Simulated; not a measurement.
Task: Each is relaxed and computed with DFT-PBEsol with PAW potentials. Which is the only metal?
A. VBiO4, I4_1/a (Bi on 4a, V on 4b, O on 16f)
B. Ge3N4, Fd-3m (Ge on 16c, Ge on 8b, N on 32e)
C. VInO4, Cmcm (V on 4c, In on 4a, O on 8f, O on 8g)
D. VGe2, P6_222 (V on 3c, Ge on 6i)

Result: D, VGe2, P6_222 (V on 3c, Ge on 6i). VGe2: metal; VInO4: gap 3.13 eV (direct); Ge3N4: gap 2.12 eV; VBiO4: gap 2.09 eV (indirect). Standing as an ambient phase not checked: VGe2, P6_222 (V on 3c, Ge on 6i); VInO4, Cmcm (V on 4c, In on 4a, O on 8f, O on 8g). Not the ambient phases: Ge3N4, Fd-3m (the high-pressure spinel); VBiO4, I4_1/a (the high-temperature tetragonal scheelite form). Began spin-polarised and lost the moments: VGe2, P6_222 (V on 3c, Ge on 6i); VBiO4, I4_1/a (Bi on 4a, V on 4b, O on 16f). All cells were relaxed under the symmetry of their starts (and spin orders); stability against distortions was not tested throughout. Rows with no word on spin ran without spin polarisation. Spin–orbit coupling is left out wherever it is not named.

Potentials: the later of the program's two PAW sets.
